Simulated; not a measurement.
Given:

SnO$_{2}$:
```yaml
crystal:
  lattice:
    - [3.55729, 0.00000, 0.00000]
    - [0.00000, 3.55729, 0.00000]
    - [0.00000, 0.00000, 5.40033]
  atoms:
    - { symbol: Sn, position: [0.00000, 0.00000, 0.00000] }
    - { symbol: Sn, position: [0.50000, 0.50000, 0.50000] }
    - { symbol: O, position: [0.00000, 0.50000, 0.18210] }
    - { symbol: O, position: [0.00000, 0.50000, 0.68210] }
    - { symbol: O, position: [0.50000, 0.00000, 0.31790] }
    - { symbol: O, position: [0.50000, 0.00000, 0.81790] }
```

This is the PBEsol-relaxed structure. Tensor components refer to the Cartesian frame of this cell.

Task: All from the unnamed program at the PBEsol level (PAW), unless another level is named. Give the bulk modulus (Birch–Murnaghan fit).

Result: 150 GPa.

Task: Give the elastic constants (relaxed ions, GPa).

Result: C11 = 270, C12 = 252, C13 = 74.4, C33 = 205, C44 = -20.8, C66 = 149.

Task: What about the highest zone-centre frequency (without LO–TO term)?

Result: 702 cm^-1.

Space group P4_2/nmc. A made-up cell: these elements were put on the sites of a structure type; neither database checked (COD, Materials Project) lists it. It is not the phase usual at ambient conditions (space group No. 136). Symmetry was held in the PBEsol relaxation. At this level the phase is dynamically unstable (imaginary phonons). Scalar-relativistic: spin–orbit coupling is off unless named, which matters more the heavier the elements.

Potentials: the earlier of the program's two PAW sets. The files were generated under PBE; for other functionals the program regenerates the frozen cores, and for LDA and PBEsol the local potential too.
